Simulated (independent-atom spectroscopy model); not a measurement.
Peak areas are calculated for a homogeneous solid (computed cross sections, dipole angular factors, TPP-2M paths, tabulated binding energies of the elements, no chemical shifts). The TPP-2M gap parameter is set to 0, which shortens the paths if the solid is an insulator. Listed are full shells bound by more than 14 eV, with kinetic energy above 150 eV and area above 1 % of the strongest (a doublet is listed only if both partners pass the cuts on binding and kinetic energy, and then whole if its stronger partner passes 1 %); Auger lines and the 2s levels of N, O and F are left out, and shallow levels are bands in real solids. Conditions: photon energy 1253.6 eV, 90° between source and analyser; density 8.261 g/cm³.

**Question.** Which composition gives this spectrum?

```
binding energy (eV)  relative intensity
               16.8                 3.7
               18.1                 8.6
               19.3                 1.8
               20.7                 5.9
               34.3                 1.9
               83.3                 7.0
              102.5                30.1
              105.3                20.7
              106.4                 2.6
              136.9                74.3
              141.7                57.9
              147.0                 2.9
              196.0                20.2
              205.8                 9.5
              274.7                 8.2
              412.2                50.1
              434.3                31.7
              643.5                19.2
              761.9                 4.9
              836.0               100.0
              853.0                66.2
              891.8                 4.6
```

In this model the signal per atom, relative to the largest, is 1.00 for the peak at 836.0, 0.991 for the peak at 136.9.

A. La₄Pb₃
B. La₃Pb
C. La₂Pb
D. LaPb₃

**Answer.** A. Assignments: 16.8 La 5p3/2, 18.1 Pb 5d5/2, 19.3 La 5p1/2, 20.7 Pb 5d3/2, 34.3 La 5s, 83.3 Pb 5p3/2, 102.5 La 4d5/2, 105.3 La 4d3/2, 106.4 Pb 5p1/2, 136.9 Pb 4f7/2, 141.7 Pb 4f5/2, 147.0 Pb 5s, 196.0 La 4p3/2, 205.8 La 4p1/2, 274.7 La 4s, 412.2 Pb 4d5/2, 434.3 Pb 4d3/2, 643.5 Pb 4p3/2, 761.9 Pb 4p1/2, 836.0 La 3d5/2, 853.0 La 3d3/2, 891.8 Pb 4s. Intensity over signal per atom gives La 100.0/1.00 ≈ 100, Pb 74.3/0.991 ≈ 75, in the ratio 4 : 3.
